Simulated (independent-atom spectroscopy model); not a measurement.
Model calculation of the specular X-ray reflectivity by Parratt recursion with Névot-Croce roughness and Henke factors; no beam divergence or background; θ is the grazing angle of incidence, not 2θ. Photon energy 8047.8 eV (λ = 1.5406 Å).

Q: A film of Hf lies on SiO₂ (density 2.2 g/cm³, roughness 0.88 nm). What thickness, density and surface roughness give this curve?

(θ (°), log₁₀ R): (0.100, -0.02), (0.150, -0.03), (0.200, -0.04), (0.250, -0.07), (0.300, -0.11), (0.350, -0.17), (0.400, -0.28), (0.450, -0.45), (0.500, -0.73), (0.550, -1.14), (0.600, -1.77), (0.650, -2.63), (0.700, -2.48), (0.750, -2.18), (0.800, -2.12), (0.850, -2.18), (0.900, -2.35), (0.950, -2.62), (1.000, -3.00), (1.050, -3.53), (1.100, -3.95), (1.150, -3.75), (1.200, -3.54), (1.250, -3.47), (1.300, -3.51), (1.350, -3.64), (1.400, -3.84), (1.450, -4.13), (1.500, -4.49), (1.550, -4.86), (1.600, -4.97), (1.650, -4.88), (1.700, -4.80), (1.750, -4.81), (1.800, -4.89), (1.850, -5.04), (1.900, -5.25), (1.950, -5.51), (2.000, -5.80), (2.050, -6.04), (2.100, -6.14), (2.150, -6.15), (2.200, -6.17), (2.250, -6.23), (2.300, -6.34), (2.350, -6.51), (2.400, -6.71), (2.450, -6.94), (2.500, -7.17), (2.550, -7.36), (2.600, -7.48), (2.650, -7.58), (2.700, -7.67), (2.750, -7.78), (2.800, -7.92), (2.850, -8.09), (2.900, -8.29), (2.950, -8.49), (3.000, -8.70), (3.050, -8.88)

A: The curve was made with thickness 8.74 nm, density 11.59 g/cm³ and roughness 0.72 nm. In a fit the fringe spacing fixes the thickness, the fringe contrast, and the critical angle where the film's is the higher one, the density, and the decay at high angle the roughness. Three successive clear minima on this grid, from 0.65° to 1.6°, give λ/(2Δsin θ) ≈ 9.3 nm without a refraction correction.
